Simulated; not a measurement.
SiO2:
Space group P3₁21 (No. 152); a = 4.9492 Å, b = 4.9492 Å, c = 5.4419 Å, α = 90.00°, β = 90.00°, γ = 120.00°

```csv
atom,site,symmetry,x,y,z
Si,3a,.2.,0.5296,0.5296,0.0000
O,6c,1,0.4125,0.2669,0.2145
```

Relaxed at zero pressure with PBEsol in a plane-wave PAW code.

Problem. The volume is raised by 6 % and shape and atoms relax at that volume. What pressure results, and how do the axes share the change?

Solution. -1.6 GPa; a 2.1 %, b 2.1 %, c 1.7 %; the energy rises by 4 meV/atom.

Problem. The gap sampled on the k-mesh is 5.73 eV before. And after?

Solution. 5.59 eV.

Problem. Give the new structure.

Solution. 
Space group P3₁21 (No. 152); a = b = 5.053 Å, c = 5.533 Å, α = β = 90.00°, γ = 120.00°

```tsv
atom	site	symmetry	x	y	z
Si	3a	.2.	0.5175	0.5175	0.0000
O	6c	1	0.4165	0.2447	0.1961
```

The phase is kept; no other phase was compared at this pressure.

Space group P3_121. The cell was relaxed with PBEsol under the symmetry of its start.

Potentials: the earlier of the program's two PAW sets. The files were generated under PBE; for other functionals the program regenerates the frozen cores, and for LDA and PBEsol the local potential too.
